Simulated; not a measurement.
## KTaO₃: stiffness from a series of strains

```yaml
crystal:
  lattice:
    - [3.98830, 0.00000, 0.00000]
    - [0.00000, 3.98830, 0.00000]
    - [0.00000, 0.00000, 3.98830]
  atoms:
    - { symbol: K, position: [0.50000, 0.50000, 0.50000] }
    - { symbol: Ta, position: [0.00000, 0.00000, 0.00000] }
    - { symbol: O, position: [0.50000, 0.00000, 0.00000] }
    - { symbol: O, position: [0.00000, 0.50000, 0.00000] }
    - { symbol: O, position: [0.00000, 0.00000, 0.50000] }
```

Atoms are numbered in the order listed.

The geometry is COD entry 2102087, unchecked; take it as a test cell.

Spin–orbit coupling is left out, though it moves levels of the heavy atoms by tenths of an eV or more.

Level of theory: DFT, LDA, all-electron LAPW, scalar-relativistic.

Sampling and basis: a Γ-centred 5×5×5 k mesh, Fermi–Dirac smearing of 0.01 eV, basis error target 0.5 meV/atom, no spin polarisation.

The strain is applied along the Cartesian axes of the cell as listed (the other components stay zero). Fractional coordinates are held (clamped ions).

σ is the change of stress from the unstrained cell, whose pressure is -5.53 GPa (positive in compression); in σ tension is positive, so slopes are stress–strain coefficients at that pressure.

Only quantities that a quadratic follows smoothly over the whole series are listed; rougher ones are left out.

```
    εzz  σzz (GPa)  σxx (GPa)
-0.0300     -15.39      -2.28
-0.0200      -9.70      -1.48
 0.0000       0.00       0.00
 0.0100       4.11       0.68
 0.0200       7.78       1.34
 0.0300      11.05       1.95
```

Task: Fit the series and read off the stiffness at zero strain.

Result: Least-squares fits y = p0 + p1 x + p2 x² to the rows give σzz (GPa): p1 = 439, p2 = -2400; σxx (GPa): p1 = 70.5, p2 = -180. So C11 = 439 GPa and C12 = 70 GPa, which gives B = (C11 + 2 C12)/3 = 193 GPa.

Task: One run, at εzz = -0.0100, is withheld. Predict its row.

Result: The fits give -4.65, -0.72; the run gave -4.59, -0.72.

Cost: 7 timed runs behind this (inputs of 5 atoms) needed 47 to 52 s of wall time each (median 49 s), on 2 threads of Arm Neoverse V1 or Intel Xeon Platinum 8488C (Sapphire Rapids). Launch command: `dft run input.yaml --threads 2 --pin off --max-ram 8192MiB --backend cpu --events-out ev --progress --plain --runs-dir out`. The hosts were shared, and the program was a development build.
